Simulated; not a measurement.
TaN (rock salt)

```xyz
4
Lattice="0.0000 4.4170 4.4170 2.2085 0.0000 2.2085 2.2085 2.2085 0.0000" Properties=species:S:1:pos:R:3 pbc="T T T"
N      0.0000     0.0000     0.0000
N      2.2085     2.2085     4.4170
Ta     2.2085     2.2085     2.2085
Ta     2.2085     4.4170     4.4170
```

The atoms are displaced by Q × the pattern below (from a DFPT mode at L = (0.5, 0.0, 0.0), largest move 1; Q in Å), at fixed cell. (q is in reciprocal vectors of the primitive cell; the cell shown is doubled to hold the pattern.)

```json
[
 {"atom": "N1", "x": "0.577", "y": "-0.577", "z": "-0.577"},
 {"atom": "N2", "x": "-0.577", "y": "0.577", "z": "0.577"}
]
```

Atoms not listed stay in place.

All values below come from PBE (plane waves to 420 eV, PAW, scalar-relativistic). k mesh 9×18×18 (Γ-centred), Fermi-Dirac smearing 0.05 eV. The energy includes the smearing's −TS. With partly filled bands, energies and forces of such displacements shift with the k mesh and the smearing. Spin-orbit coupling is left out, though Ta is heavy. TaN is run without spin polarisation. TaN was relaxed with its symmetry unable to fall. This is a high-temperature form of TaN. ΔE is measured from the undisplaced structure. The last digit holds for this mesh only.

| Q (Å) | ΔE (meV/cell) |
|---|---|
| -0.1000 | 125.7 |
| -0.0833 | withheld |
| -0.0667 | 55.6 |
| -0.0500 | 31.2 |
| -0.0333 | 13.9 |
| -0.0167 | 3.5 |
| 0.0000 | 0.0 |
| 0.0167 | 3.5 |
| 0.0333 | 13.9 |
| 0.0500 | 31.2 |
| 0.0667 | 55.6 |
| 0.0833 | withheld |
| 0.1000 | 125.7 |

Task: Fit an even polynomial form (powers 2, 4) to the given rows and predict ΔE at Q = -0.0833.

Result: Least squares on the 11 given rows: ΔE = (12450)·Q² + (11720)·Q⁴, in meV/cell with Q in Å; root-mean-square residual 0.04 meV/cell. At -0.0833 the fit gives 87.0 meV/cell; the calculation gives 87.0 meV/cell, the same to the digits shown. The quadratic term alone would give 86.4 meV/cell.

(A displaced cell: forces are minus the slopes of the energy, force constants its curvatures, and phonons follow from these.)
